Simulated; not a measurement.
ScAg:
```yaml
crystal:
  lattice:
    - [3.38208, 0.00000, 0.00000]
    - [0.00000, 3.38208, 0.00000]
    - [0.00000, 0.00000, 3.38208]
  atoms:
    - { symbol: Sc, position: [0.50000, 0.50000, 0.50000] }
    - { symbol: Ag, position: [0.00000, 0.00000, 0.00000] }
```

Relaxed with the unnamed program at the PBEsol level (PAW). Indices refer to the conventional cell of Pm-3m, a = 3.382 Å, b = 3.382 Å, c = 3.382 Å, α = 90.00°, β = 90.00°, γ = 90.00°.

Simulate the powder diffraction pattern (Mo Kα, λ = 0.71073 Å; lines above 1 %) up to 2θ = 45°.

Simulated powder pattern, Mo Kα, λ = 0.71073 Å (kinematic, ideal powder, no thermal factors, no anomalous dispersion; the 30 strongest lines at most, above 1 %, up to 2θ = 45°):

```
2θ (°)  d (Å)  I/Imax (%)          hkl
------  -----  ----------  -----------
12.06   3.382          22        (100)
17.09   2.391         100        (110)
20.97   1.953         7.2        (111)
24.26   1.691          18        (200)
27.18   1.513          10        (210)
29.83   1.381          37        (211)
34.58   1.196          11        (220)
36.75   1.127         4.9  (221)+(300)
38.81   1.070          15        (310)
40.79   1.020         2.8        (311)
42.69   0.976         3.6        (222)
44.52   0.938         2.1        (320)
```

The workflow started from an entry of the Crystallography Open Database (COD). Whether it is the stable phase at ambient conditions was not checked. Symmetry was held in the PBEsol relaxation; its stability against distortions is not shown here. No spin polarisation was allowed.

Potentials: the later of the program's two PAW sets.
